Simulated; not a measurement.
In the unnamed program at the r²SCAN level (PAW), Ba in the nearly bcc (W type) structure (Fmmm) relaxes to a = 5.074 Å, b = 7.151 Å, c = 7.178 Å.

Electronic character: metallic (no gap).

The cell lies within 0.08 Å of space group Im-3m (bcc (W type)), so the lower symmetry may be a remainder of the relaxation. The r²SCAN relaxation kept the symmetry of its start. Axis ratios of metals converge slowly with the k-mesh, so a and c are less sure than the volume. Scalar-relativistic: spin–orbit coupling is off unless named, which matters more the heavier the elements.

Potentials: the later of the program's two PAW sets.
